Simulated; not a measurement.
Mo₂N₃:
```xyz
5
Lattice="2.8818 0.0000 0.0000 -1.4409 2.4957 0.0000 0.0000 0.0000 37.0000" Properties=species:S:1:pos:R:3 pbc="T T F"
N      0.0000     1.6638    15.9479
Mo     0.0000     0.0000    17.0540
N      0.0000     1.6638    18.5000
Mo     0.0000     0.0000    19.9460
N      0.0000     1.6638    21.0521
```
Free-standing layer in the xy plane with vacuum along z and no interaction between images.

Relaxed with r²SCAN+D4. Special points in fractions of this cell's reciprocal vectors: Γ (0.000, 0.000, 0.000); M (0.500, 0.000, 0.000); K (0.333, 0.333, 0.000).

Q: List the band energies nearest the Fermi level at these points for r²SCAN+D4 with spin–orbit coupling in a plane-wave PAW code.

A: In eV from the Fermi level; about four levels below and three above (degenerate sets whole), none deeper than 8.9 eV; points with the same levels are listed once.

```tsv
k	below	above
Γ	-3.54 -3.54 -2.20 -2.20	0.18 0.18 0.19 0.19
M	-2.35 -2.35 -0.14 -0.14	0.53 0.53 2.31 2.31
K	-1.81 -1.75 -0.91 -0.77	0.84 0.84 1.71
```

Space group P-6m2 (prismatic M2X3-type). The layer was typed in or built on a layer type; whether it exists free-standing was not checked. The cell was relaxed with r²SCAN+D4 under the symmetry of its start; its stability against distortions is not shown here. The workflow began spin-polarised and lost its moments.

Potentials: the later of the program's two PAW sets.
